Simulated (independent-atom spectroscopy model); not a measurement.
## KPrO₂: photoelectron survey

Material: KPrO₂, density 4.936 g/cm³ (from a cell in the Crystallography Open Database). Simulated survey. Each area is atoms × Dirac-Hartree-Slater cross section × dipole angular factor (unpolarised light) × TPP-2M mean free path, with flat transmission and tabulated elemental binding energies, so there are no chemical shifts. The TPP-2M gap parameter is set to 0, which shortens the paths if the solid is an insulator. Listed are full shells bound by more than 14 eV, with kinetic energy above 150 eV and area above 1 % of the strongest (a doublet is listed only if both partners pass the cuts on binding and kinetic energy, and then whole if its stronger partner passes 1 %); Auger lines and the 2s levels of N, O and F are left out, and shallow levels are bands in real solids.

Conditions: photon energy 1486.7 eV, 90° between source and analyser.

| binding energy (eV) | assignment | relative intensity |
| --- | --- | --- |
| 18.3 | K 3p | 2.4 |
| 22.3 | Pr 5p | 5.0 |
| 34.8 | K 3s | 2.1 |
| 37.4 | Pr 5s | 1.8 |
| 115.1 | Pr 4d | 48.0 |
| 217.6 | Pr 4p3/2 | 20.4 |
| 236.3 | Pr 4p1/2 | 9.7 |
| 294.6 | K 2p3/2 | 14.9 |
| 297.3 | K 2p1/2 | 7.6 |
| 304.5 | Pr 4s | 8.3 |
| 378.6 | K 2s | 14.2 |
| 532.0 | O 1s | 31.7 |
| 928.8 | Pr 3d5/2 | 100.0 |
| 948.3 | Pr 3d3/2 | 66.7 |
